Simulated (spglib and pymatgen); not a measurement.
**LaCuSeO: one structure**

A powder of LaCuSeO is tetragonal.

Simulated powder pattern, Cu Kα, λ = 1.54184 Å (kinematic, ideal powder, no thermal factors, no anomalous dispersion; the 18 strongest lines at most, above 1 %, up to 2θ = 90°):

```tsv
2θ (°)	I/Imax (%)
24.08	4.6
29.87	100
30.39	4.8
31.08	18
32.73	19
37.31	32
37.73	6.2
44.53	37
46.84	10
52.25	30
54.54	36
64.80	12
66.61	7.2
72.96	7.6
77.22	6.7
80.60	7.5
87.82	13
89.66	9.4
```

Question: What lattice and cell parameters give these lines?

Answer: Centring P, a = b = 4.0695 Å, c = 8.8245 Å, α = β = γ = 90.00°. Lines: 24.08° (101), 29.87° (102), 30.39° (003), 31.08° (110), 32.73° (111), 37.31° (112), 37.73° (103), 44.53° (200), 46.84° (104), 52.25° (114), 54.54° (212), 64.80° (220), 66.61° (214), 72.96° (302), 77.22° (312), 80.60° (206), 87.82° (314), 89.66° (322). The structure behind the pattern has space group P4/nmm, origin choice 1 (No. 129); the lines alone need not fix it.

Coordinates from mp-552488 of the Materials Project (computed, not measured). By spglib and pymatgen, symprec 0.01 Å.
